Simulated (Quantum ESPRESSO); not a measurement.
```yaml
crystal:
  lattice:
    - [0.00000, 4.16026, 4.28633]
    - [4.16026, 0.00000, 4.28633]
    - [4.16026, 4.16026, 0.00000]
  atoms:
    - { symbol: K, position: [0.75000, 0.75000, 0.75000] }
    - { symbol: K, position: [0.25000, 0.25000, 0.25000] }
    - { symbol: Na, position: [0.50000, 0.50000, 0.50000] }
    - { symbol: Ga, position: [0.00000, 0.00000, 0.00000] }
    - { symbol: F, position: [0.76955, 0.23045, 0.23045] }
    - { symbol: F, position: [0.23045, 0.76955, 0.76955] }
    - { symbol: F, position: [0.23045, 0.76955, 0.23045] }
    - { symbol: F, position: [0.76955, 0.23045, 0.76955] }
    - { symbol: F, position: [0.22657, 0.22657, 0.77343] }
    - { symbol: F, position: [0.77343, 0.77343, 0.22657] }
```
The cell was made here from a computed Materials Project entry: strained by +2 % along the cube axis and by -1 % across it, atoms relaxed (PBE without dispersion, pw.x of a modified build of Quantum ESPRESSO, symmetry kept). The parent is K2NaGaF6 in Fm-3m; whether this form has been observed was not checked. Stability against distortions was not tested.

A lattice sum over point charges, one formal value an element (K +1, Na +1, Ga +3, F -1), with no Sternheimer factor, costs far less than a self-consistent run. Taken along the main axis of each site's self-consistent tensor, it gives:

| site | V along that axis, point charges (a.u.) |
|---|---|
| Na (atom 3) | 0.006 |
| Ga (atom 4) | 0.004 |
| F1 (atoms 5, 6, 7, 8) | 0.110 |
| F2 (atoms 9, 10) | 0.100 |

Problem. How do the values of PBE PAW (JTH datasets; density from pw.x of Quantum ESPRESSO, gradients reconstructed from it by a script) compare?

Solution. 
| site | Vzz, PAW (a.u.) | PAW over point charges |
|---|---|---|
| Na | 0.059 | 9.5 |
| Ga | 0.114 | 31 |
| F1 | 0.922 | 8.4 |
| F2 | 0.902 | 9.0 |
  Cores are frozen. Against all-electron runs on small test molecules, this scheme's |Vzz| missed by −8 % on Ga, −6 to +4 % (−29 % in KF) on F. Na had no test against all-electron runs.
